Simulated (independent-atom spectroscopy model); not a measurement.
**Angle-resolved photoemission from 0.55 nm SiC on SiO₂**

Calculated: angle-resolved photoelectron peak ratio of a uniform film on a substrate, with effective attenuation lengths from TPP-2M inelastic mean free paths (nominal band gaps) corrected for elastic scattering by the single-scattering albedo, Dirac-Hartree-Slater cross sections, magic-angle geometry in the dipole approximation. Angles are from the surface normal. Film SiC (2.99 g/cm³) on SiO₂ (2.2 g/cm³), photon energy 9251.7 eV, peaks C 1s (film) and O 1s (substrate).

Attenuation lengths: 13.4 nm for the film peak in the film, 13.1 nm for the substrate peak in the film and 17.5 nm in the substrate.

The ratio is R = R∞·[1 − exp(−d/(L_f cos θ))]/exp(−d/(L_s cos θ)), with L_f and L_s the first two lengths and R∞ = 0.2205 the ratio of the bulk signals, which holds the third.

```
emission angle (°)  film/substrate ratio
                 0               0.00922
                10               0.00936
                20               0.00982
                30                0.0107
                40                0.0121
                45                0.0132
                50                0.0145
                55                0.0163
```
